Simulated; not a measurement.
The relaxed structure here is a generated cell of Zn: the first start was made by placing the elements on the sites of a structure type, and the end was not matched to a known phase here, so it may be hypothetical. Known forms of Zn include space group No. 194.

The end point of a relaxation of Zn. The numbers are results of PBE (plane waves to 420 eV, PAW, scalar-relativistic), not measurements.

```xyz
1
Lattice="2.6302 0.0000 0.0000 0.0000 2.6302 0.0000 0.0000 0.0000 2.6302" Properties=species:S:1:pos:R:3 pbc="T T T"
Zn     0.0000     0.0000     0.0000
```

### Question
Determine the symmetry and give the standard cell with its independent sites.

### Answer
Space group Pm-3m (No. 221); a = 2.630 Å, b = 2.630 Å, c = 2.630 Å, α = 90.00°, β = 90.00°, γ = 90.00°

```csv
atom,site,symmetry,x,y,z
Zn,1a,m-3m,0.0000,0.0000,0.0000
```

This is the simple cubic type.

### Question
Give the shortest distances between elements (the closest pairs, up to four, under 3.6 Å).

### Answer
Zn–Zn 2.63 Å.

The volume per atom comes out as 18.20 Å³, the band gap is no gap (metallic) and the density of states at the Fermi level is about 0.33 states/eV/atom (0.05 eV Fermi–Dirac broadening, 18×18×18 k-mesh).

No spin polarisation in the result.

The run could not lose the symmetry of its start: the end is stationary, and may be a saddle point rather than a minimum.
